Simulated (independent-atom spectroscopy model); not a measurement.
## TiSeS: X-ray fluorescence

Material: TiSeS, density 4.051 g/cm³ (from a DFT-relaxed cell). Simulated primary fluorescence of a thick homogeneous sample (Sherman equation, xraylib cascade cross sections); no secondary enhancement or detector response. Only a fixed set of main lines is modelled (Kα, Kβ; from Sc Lℓ, Lη, Lα, Lβ1-4,6,15, Lγ1-3; from Gd Mα and Mβ, which are rough), and Siegbahn partners within 80 eV are merged at their weighted mean. Lines under 1 keV or 0.3 % are left out.

Conditions: 40 keV photons, incidence 60°, take-off 40° from the surface.

```csv
energy (keV),assignment,relative intensity,depth (μm)
4.509,"Ti Kα1,2",1.1,5.0
11.208,"Se Kα1,2",100.0,31
12.494,"Se Kβ1,3",19.8,41
12.652,Se Kβ2,1.1,42
```

The depth is the 1/e sampling depth of each line in this geometry.

Task: How do the shares of the listed intensity compare with the atomic fractions?

Result: Se: 99.1 % of the intensity, 33.3 % of the atoms; Ti: 0.9 % of the intensity, 33.3 % of the atoms. Excitation, fluorescence yield and absorption in the matrix differ from line to line. No peak is listed for S (not excited, outside the range or under the cut).
